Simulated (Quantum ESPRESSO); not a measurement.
```xyz
4
Lattice="1.4670 0.8470 4.3667 -1.4670 0.8470 4.3667 0.0000 -1.6939 4.3667" Properties=species:S:1:pos:R:3 pbc="T T T"
Li     0.0000     0.0000     0.0000
H      0.0000     0.0000     6.5500
F      0.0000     0.0000     5.4144
F      0.0000     0.0000     7.6857
```
Geometry: a computed entry of the Materials Project; it was not checked against measured cells. It is LiHF2 in R-3m; whether this form has been observed was not checked. Stability against distortions was not tested.

With PBE (a modified build of Quantum ESPRESSO; gradients by PAW reconstruction on its ground state; JTH PAW datasets, 30 Ha):

```tsv
quantity	PBE
Vzz H (a.u.)	0.093
Vzz F (a.u.)	1.083
```

Cores are frozen. Against all-electron runs on small test molecules, this scheme's |Vzz| missed by −3 to +1 % on H, −6 to +4 % (−29 % in KF) on F.

### Question
What does the LDA, on its own JTH datasets and the same geometry, give?

### Answer
```csv
quantity,LDA,LDA − PBE
Vzz H (a.u.),0.107,+0.014
Vzz F (a.u.),1.020,-0.063
```

As single numbers, gradients under 0.02 a.u. lie near what cutoff and mesh leave (some 0.003 a.u. in our sweeps).
